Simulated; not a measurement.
Relaxed Al$_{5}$W (space group P6_322):

```xyz
12
Lattice="4.8400 0.0000 0.0000 -2.4200 4.1915 0.0000 0.0000 0.0000 8.7542" Properties=species:S:1:pos:R:3 pbc="T T T"
Al     0.0000     0.0000     6.5656
Al     0.0000     0.0000     2.1885
Al     0.0000     2.7944     6.5656
Al     2.4200     1.3972     2.1885
Al     0.8186     1.4178     0.0000
Al     4.0214     1.4178     4.3771
Al     3.2028     0.0000     0.0000
Al     1.6014     2.7737     4.3771
Al    -1.6014     2.7737     0.0000
Al     1.6371     0.0000     4.3771
W      0.0000     2.7944     2.1885
W      2.4200     1.3972     6.5656
```

A phonon eigenvector at Γ is frozen into this cell: atom i moves by Q times the vector below, so Q is the largest atomic displacement, in Å. The cell is held.

```json
[
 {"atom": "Al1", "x": "0.000", "y": "0.000", "z": "1.000"},
 {"atom": "Al2", "x": "0.000", "y": "0.000", "z": "-1.000"},
 {"atom": "Al3", "x": "0.000", "y": "0.000", "z": "-0.375"},
 {"atom": "Al4", "x": "0.000", "y": "0.000", "z": "0.375"},
 {"atom": "Al5", "x": "0.295", "y": "0.511", "z": "0.000"},
 {"atom": "Al6", "x": "0.295", "y": "-0.511", "z": "0.000"},
 {"atom": "Al7", "x": "-0.590", "y": "0.000", "z": "0.000"},
 {"atom": "Al8", "x": "0.295", "y": "0.511", "z": "0.000"},
 {"atom": "Al9", "x": "0.295", "y": "-0.511", "z": "0.000"},
 {"atom": "Al10", "x": "-0.590", "y": "0.000", "z": "0.000"},
 {"atom": "W11", "x": "0.000", "y": "0.000", "z": "-0.016"},
 {"atom": "W12", "x": "0.000", "y": "0.000", "z": "0.016"}
]
```

Method: LDA (plane waves to 420 eV, PAW, scalar-relativistic). k mesh 9×9×5 (Γ-centred), Fermi-Dirac smearing 0.05 eV. Energies are smeared free energies. With partly filled bands, energies and forces of such displacements shift with the k mesh and the smearing. Al5W is run without spin polarisation. Al5W was relaxed with its symmetry unable to fall. Spin-orbit coupling is left out, though W is heavy. This structure of Al5W comes from the Materials Project and wasn't matched to a measured cell, so whether it has been observed is unchecked. ΔE is measured from the undisplaced structure.

```
Q (Å)   ΔE (meV/cell)
------  -------------
-0.280            718
-0.187            315
-0.093             78
0.000               0
0.093              78
0.187             315
0.280             718
```

Which DFPT wavenumber at Γ belongs to this mode?
(A) 361 cm⁻¹
(B) 203 cm⁻¹
(C) 148 cm⁻¹
(D) 117 cm⁻¹

B, 203 cm⁻¹. The curvature of the scan gives 203 cm⁻¹

(A displaced cell: forces are minus the slopes of the energy, force constants its curvatures, and phonons follow from these.)
